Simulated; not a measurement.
Nb (bcc, W type)

```
CELL_PARAMETERS angstrom
     -1.62412     1.62412     1.62412
      1.62412    -1.62412     1.62412
      1.62412     1.62412    -1.62412
ATOMIC_POSITIONS crystal
  Nb 0.00000 0.00000 0.00000
```

The slice is a {211} plane (indices of the conventional cell) through the point (0.000, 0.000, 0.000) (fractional), spanned by u = [111] and v = [1 0 -1] in vectors of this cell: u (2.81 Å) and v (4.59 Å, at 90° to u). It covers one period; positions are fractions (u, v).

Computed with LDA (plane waves to 420 eV, PAW, scalar-relativistic). k mesh 19×19×19. Near the nuclei the fields are pseudised (PAW); where an atom keeps semicore shells as valence, they peak there. Nb is run without spin polarisation. Nb was relaxed with its symmetry unable to fall. The relaxation of Nb began in P-1 and ended in this group.

Three fields on this plane, each scaled to ten steps between its own extremes (0 low, 9 high; the total valence density on a logarithmic scale, the potential cut 8 eV below its top; x marks points blanked near nuclei; v = 0 in the bottom row):

Map A
```
|xxxxxx003300xxxxx|
|xxxxxx024420xxxxx|
|xxxxxx036630xxxxx|
|xxxxx02577520xxxx|
|xxxx0157887510xxx|
|xx00257899875200x|
|01245789999875421|
|55677899999987765|
|88888888888888888|
|99988887777888899|
|99987766666677899|
|99887655555567889|
|99876554444556789|
|98876544444456788|
|99876554444556789|
|99887655555567889|
|99987766666677899|
|99988887777888899|
|88888888888888888|
|55677899999987765|
|01245789999875421|
|xx00257899875200x|
|xxxx0157887510xxx|
|xxxxx02577520xxxx|
|xxxxxx036630xxxxx|
|xxxxxx024420xxxxx|
|xxxxxx003300xxxxx|
|xxxxxxx0330xxxxxx|
```

Map B
```
|xxxxxx953359xxxxx|
|xxxxxx842248xxxxx|
|xxxxxx632236xxxxx|
|xxxxx74211247xxxx|
|xxxx7421001247xxx|
|xx86421000012468x|
|55432100000012345|
|22211000000001122|
|11110000000000111|
|00001111111111000|
|00001111111111000|
|00001122222211000|
|00011222332221100|
|00011223333221100|
|00011222332221100|
|00001122222211000|
|00001111111111000|
|00001111111111000|
|11110000000000111|
|22211000000001122|
|55432100000012345|
|xx86421000012468x|
|xxxx7421001247xxx|
|xxxxx74211247xxxx|
|xxxxxx632236xxxxx|
|xxxxxx842248xxxxx|
|xxxxxx953359xxxxx|
|xxxxxxx5335xxxxxx|
```

Map C
```
|xxxxxx411114xxxxx|
|xxxxxx212212xxxxx|
|xxxxxx013310xxxxx|
|xxxxx10255201xxxx|
|xxxx1014774101xxx|
|xx20013699631002x|
|10001368998631000|
|22334678998764332|
|66666777777776666|
|87776655555566777|
|87655444334445567|
|66543332222333456|
|55432222222222345|
|54322222112222234|
|55432222222222345|
|66543332222333456|
|87655444334445567|
|87776655555566777|
|66666777777776666|
|22334678998764332|
|10001368998631000|
|xx20013699631002x|
|xxxx1014774101xxx|
|xxxxx10255201xxxx|
|xxxxxx013310xxxxx|
|xxxxxx212212xxxxx|
|xxxxxx411114xxxxx|
|xxxxxxx1111xxxxxx|
```

Question: Assign the maps to these fields: electron localisation function (ELF); valence electron density; electrostatic potential energy of an electron, from the cell's mean.

Answer: A is the electrostatic potential energy of an electron, from the cell's mean; B is the valence electron density; C is the electron localisation function (ELF).
